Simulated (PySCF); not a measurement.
BaCl2 (SMILES [Cl][Ba][Cl]): values from several kinds of calculation

| quantity | value | level | conditions |
|---|---|---|---|
| dipole moment | 7.90 D | HF/def2-TZVPD, PySCF | [1] |
| dipole moment | 7.02 D | PBE/def2-TZVPD, PySCF | [1] |
| dipole moment | 7.27 D | r2SCAN/def2-TZVPD, PySCF | [1] |
| highest occupied level | -10.63 eV | HF/def2-TZVPD, PySCF | [1] |
| highest occupied level | -6.29 eV | PBE/def2-TZVPD, PySCF | [1] |
| highest occupied level | -6.56 eV | r2SCAN/def2-TZVPD, PySCF | [1] |
| mean static polarisability | 59.8 bohr³ | HF/def2-TZVPD, PySCF | [1] |
| mean static polarisability | 74.2 bohr³ | PBE/def2-TZVPD, PySCF | [1] |
| mean static polarisability | 69.7 bohr³ | r2SCAN/def2-TZVPD, PySCF | [1] |
| orbital gap | 10.12 eV | HF/def2-TZVPD, PySCF | [1] |
| orbital gap | 3.83 eV | PBE/def2-TZVPD, PySCF | [1] |
| orbital gap | 4.77 eV | r2SCAN/def2-TZVPD, PySCF | [1] |

[1] gas phase, geometry B3LYP-D3(BJ)/def2-TZVP.

Levels differ between rows, so values are not all on one footing.
